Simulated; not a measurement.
LaLuO$_{3}$:
```
LaLuO3
1.0
    4.19302     0.00000     0.00000
    0.00000     4.19302     0.00000
    0.00000     0.00000     4.19302
La Lu O
1 1 3
Cartesian
  0.00000   0.00000   0.00000
  2.09651   2.09651   2.09651
  0.00000   2.09651   2.09651
  2.09651   2.09651   0.00000
  2.09651   0.00000   2.09651
```

Relaxed with PBEsol. The unnamed program at the PBEsol level (PAW) gives a gap of 1.43 eV.

Question: What gap does HSE06 give on the same cell (PAW)?

Answer: 3.13 eV, 1.70 eV more. The hybrid was solved on a coarser mesh and at special points; the gap given is the minimum over both.

```tsv
k	v1 PBEsol	c1 PBEsol	v1 HSE06	c1 HSE06
Γ	0.00	1.43	0.00	3.13
R	-1.32	1.63	___	___
M	-0.48	1.58	___	___
X	-0.15	1.55	___	___
```

Question: Top valence (v1) and lowest conduction level (c1) in eV from each method's valence maximum (which need not be a listed point): supply the withheld HSE06 values.

Answer: 
- X, v1 HSE06: -0.18
- X, c1 HSE06: 4.59
- M, v1 HSE06: -0.54
- M, c1 HSE06: 4.68
- R, v1 HSE06: -0.75
- R, c1 HSE06: 4.62

Cost on shared cores: the PBEsol run (SCF on a 7×7×7 mesh, then bands and DOS) roughly 22 core-seconds, the HSE06 run (SCF on 4×4×4, then a few points) very roughly 100 core-seconds; the tasks are unlike.

Space group Pm-3m (cubic perovskite). A made-up cell: these elements were put on the sites of a structure type; neither database checked (COD, Materials Project) lists it. Whether it is the stable phase at ambient conditions was not checked. Symmetry was held in the PBEsol relaxation. At this level the phase is dynamically unstable (imaginary phonons). Spin–orbit coupling is left out wherever it is not named.

Potentials: the earlier of the program's two PAW sets. The files were generated under PBE; for other functionals the program regenerates the frozen cores, and for LDA and PBEsol the local potential too.
